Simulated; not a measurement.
FeS2:
Space group Pnnm (No. 58); a = 4.431 Å, b = 5.401 Å, c = 3.379 Å, α = β = γ = 90.00°

```csv
atom,site,symmetry,x,y,z
Fe,2a,..2/m,0.0000,0.0000,0.0000
S,4g,..m,0.2010,0.3778,0.0000
```

Relaxed with r²SCAN.

Problem. Decompose the optical modes at the zone centre into irreducible representations, and say which are infrared and Raman allowed.

Solution. Point group mmm: Γ_opt = 2Ag + 2Au + 2B1g + B1u + B2g + 3B2u + B3g + 3B3u. Infrared: B1u, B2u, B3u. Raman: Ag, B1g, B2g, B3g.

Problem. Assign frequencies (DFPT, the unnamed program at the r²SCAN level (PAW); without the LO–TO term).

Solution. Au 212, B2u 257, B3u 292, B3g 327, Ag 330, B2u 331, B2g 332, Au 367, B3u 373, B3u 383, Ag 393, B2u 406, B1u 408, B1g 410, B1g 458 cm⁻¹.

Subscripts of B labels follow the axes of the standard setting.

Symmetry was held in the r²SCAN relaxation; of distortions, only those at the zone centre were tested. The workflow began spin-polarised and lost its moments.

Potentials: the later of the program's two PAW sets.
